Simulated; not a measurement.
Relaxing ZnCd3

Method: DFT PBE, scalar-relativistic, plane waves, PAW. Run with 420 eV cutoff, 14×14×14 k-mesh, Gaussian smearing of 0.10 eV, no spin polarisation.

What was changed in ZnNi3: Ni → Cd on all its sites, cell and atoms relaxed.

Command:

```bash
dft run input.yaml --threads 1 --pin off --max-ram 2560MiB --backend cpu --events-out ev --progress --plain --runs-dir out
```

Input:

```yaml
crystal:
  lattice:
    - [-2.1760329499, 2.1760329499, 4.4535470426]
    - [2.1760329499, -2.1760329499, 4.4535470426]
    - [2.1760329499, 2.1760329499, -4.4535470426]
  atoms:
    - { symbol: Zn, position: [0.0, 0.0, 0.0] }
    - { symbol: Cd, position: [0.75, 0.25, 0.5] }
    - { symbol: Cd, position: [0.25, 0.75, 0.5] }
    - { symbol: Cd, position: [0.5, 0.5, 0.0] }
basis:
  ecutwfc: 420
kpoints:
  mp_grid: { grid: [14, 14, 14] }
hamiltonian:
  xc: pbe
scf:
  occupations: { method: gaussian, width: 0.1 }
output:
  forces: true
  stress: true
  eigenvalues: true
relax:
  adjacent_minimum: "off"
  f_tol: 0.01
  max_steps: 60
  cell: { stress_tol: 0.1 }
```

F is the free energy. Steps run on the plane waves of an earlier cell, but the last one, and at times one on the way, on a freshly chosen basis, so a repeated geometry can differ a little in energy.

Steps:

```json
{"step": "1", "F − F(1) (eV)": "0.0000", "largest force component (eV/Å)": "0.000", "V (Å³/atom)": "21.088", "P (GPa)": "-0.02"}
{"step": "2", "F − F(1) (eV)": "-0.0042", "largest force component (eV/Å)": "0.000", "V (Å³/atom)": "21.073", "P (GPa)": "-0.01"}
{"step": "3", "F − F(1) (eV)": "-0.0046", "largest force component (eV/Å)": "0.000", "V (Å³/atom)": "21.057", "P (GPa)": "0.02"}
{"step": "4", "F − F(1) (eV)": "-0.0045", "largest force component (eV/Å)": "0.000", "V (Å³/atom)": "21.057", "P (GPa)": "0.02"}
```

Relaxed structure:

```yaml
crystal:
  lattice:
    - [-2.19214, 2.19214, 4.38189]
    - [2.19214, -2.19214, 4.38189]
    - [2.19214, 2.19214, -4.38189]
  atoms:
    - { symbol: Zn, position: [0.00000, 0.00000, 0.00000] }
    - { symbol: Cd, position: [0.75000, 0.25000, 0.50000] }
    - { symbol: Cd, position: [0.25000, 0.75000, 0.50000] }
    - { symbol: Cd, position: [0.50000, 0.50000, 0.00000] }
```

The structure is tetragonal, space group I4/mmm (No. 139). Conventional cell: a = 4.384 Å, b = 4.384 Å, c = 8.764 Å, α = 90.00°, β = 90.00°, γ = 90.00°. Zn (site symmetry 4/mmm) is surrounded by 12 Cd at 3.10 Å. Cd (site symmetry -4m2) is surrounded by 4 Zn at 3.10 Å and 8 Cd at 3.10 Å. Cd (site symmetry 4/mmm) has 8 Cd at 3.10 Å and 4 Zn at 3.10 Å as nearest neighbours.

The run converged. The run took 2.4 min on 1 thread of Arm Neoverse V2 (shared host), peak memory 0.83 GiB.